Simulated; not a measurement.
SrGa$_{2}$:
```cif
data_Ga2Sr
_chemical_formula_sum 'Sr1 Ga2'
_space_group_name_H-M_alt 'P 1'
_space_group_IT_number 1
_cell_length_a 4.36805
_cell_length_b 4.36805
_cell_length_c 4.78238
_cell_angle_alpha 90.000
_cell_angle_beta 90.000
_cell_angle_gamma 120.000
loop_
_space_group_symop_operation_xyz
  'x, y, z'
loop_
_atom_site_label
_atom_site_type_symbol
_atom_site_fract_x
_atom_site_fract_y
_atom_site_fract_z
_atom_site_occupancy
Sr1 Sr 0.00000 0.00000 0.00000 1
Ga1 Ga 0.33333 0.66667 0.50000 1
Ga2 Ga 0.66667 0.33333 0.50000 1
```

Relaxed with PBE.

Problem. Which orbitals make up the states near the Fermi level in plane-wave PAW PBE?

Solution. Within 0.5 eV of the Fermi level: Ga 4p 85 %, outside the projected shells 10 %. Projections are on Löwdin-orthogonalised atomic valence shells; empty p or d shells of many metals are not among them.

Problem. Tabulate the density of states.

Solution. States/eV per cell of 3 atoms, in 0.25 eV bins, energy from the Fermi level.

| E (eV) | total | Ga 4p | Ga 4s | Sr 5s |
|---|---|---|---|---|
| -7.85 | 0.82 | 0.14 | 0.58 | 0.07 |
| -7.60 | 0.84 | 0.18 | 0.58 | 0.05 |
| -7.35 | 0.87 | 0.22 | 0.58 | 0.04 |
| -7.10 | 0.93 | 0.26 | 0.62 | 0.03 |
| -6.85 | 1.14 | 0.33 | 0.75 | 0.02 |
| -6.60 | 1.21 | 0.37 | 0.80 | 0.01 |
| -6.35 | 0.53 | 0.18 | 0.34 | 0.00 |
| -6.10 | 0.25 | 0.09 | 0.15 | 0.00 |
| -5.85 | 0.00 | 0.00 | 0.00 | 0.00 |
| -5.60 | 0.22 | 0.09 | 0.12 | 0.00 |
| -5.35 | 0.89 | 0.40 | 0.45 | 0.02 |
| -5.10 | 0.97 | 0.45 | 0.48 | 0.02 |
| -4.85 | 0.85 | 0.40 | 0.42 | 0.01 |
| -4.60 | 0.64 | 0.31 | 0.31 | 0.01 |
| -4.35 | 0.55 | 0.26 | 0.27 | 0.00 |
| -4.10 | 0.48 | 0.23 | 0.23 | 0.00 |
| -3.85 | 0.43 | 0.21 | 0.21 | 0.00 |
| -3.60 | 0.38 | 0.19 | 0.18 | 0.00 |
| -3.35 | 0.38 | 0.20 | 0.16 | 0.01 |
| -3.10 | 0.46 | 0.26 | 0.15 | 0.03 |
| -2.85 | 0.66 | 0.43 | 0.14 | 0.06 |
| -2.60 | 0.64 | 0.46 | 0.11 | 0.05 |
| -2.35 | 0.93 | 0.69 | 0.13 | 0.07 |
| -2.10 | 1.23 | 0.98 | 0.12 | 0.08 |
| -1.85 | 1.51 | 1.22 | 0.13 | 0.09 |
| -1.60 | 1.40 | 1.13 | 0.12 | 0.08 |
| -1.35 | 1.41 | 1.18 | 0.10 | 0.06 |
| -1.10 | 1.94 | 1.69 | 0.09 | 0.06 |
| -0.85 | 2.22 | 1.98 | 0.06 | 0.06 |
| -0.60 | 2.19 | 1.97 | 0.04 | 0.04 |
| -0.35 | 2.22 | 1.97 | 0.03 | 0.04 |
| -0.10 | 1.52 | 1.32 | 0.02 | 0.03 |
| 0.15 | 1.18 | 0.99 | 0.01 | 0.03 |
| 0.40 | 0.95 | 0.73 | 0.02 | 0.02 |
| 0.65 | 1.07 | 0.67 | 0.06 | 0.03 |
| 0.90 | 1.16 | 0.62 | 0.07 | 0.07 |
| 1.15 | 1.16 | 0.56 | 0.06 | 0.09 |
| 1.40 | 1.08 | 0.49 | 0.09 | 0.09 |
| 1.65 | 1.06 | 0.44 | 0.16 | 0.08 |
| 1.90 | 1.13 | 0.49 | 0.32 | 0.04 |
| 2.15 | 1.52 | 0.67 | 0.41 | 0.07 |
| 2.40 | 2.41 | 0.96 | 0.45 | 0.18 |
| 2.65 | 1.48 | 0.56 | 0.25 | 0.08 |
| 2.90 | 1.14 | 0.38 | 0.16 | 0.07 |
| 3.15 | 2.19 | 0.64 | 0.28 | 0.20 |
| 3.40 | 2.31 | 0.56 | 0.25 | 0.32 |
| 3.65 | 2.19 | 0.44 | 0.18 | 0.28 |
| 3.90 | 2.85 | 0.43 | 0.17 | 0.32 |
| 4.15 | 3.26 | 0.42 | 0.19 | 0.38 |
| 4.40 | 3.95 | 0.49 | 0.22 | 0.34 |
| 4.65 | 3.23 | 0.42 | 0.17 | 0.19 |
| 4.90 | 3.08 | 0.44 | 0.17 | 0.15 |

Space group P6/mmm. The first step of the workflow began from a Materials Project structure, measured or hypothetical; the Crystallography Open Database copy checked does not list it. Whether it is the stable phase at ambient conditions was not checked. The PBE relaxation kept the symmetry of its start; of distortions, only those at the zone centre were tested. Scalar-relativistic: spin–orbit coupling is off unless named, which matters more the heavier the elements.

Potentials: the later of the program's two PAW sets.
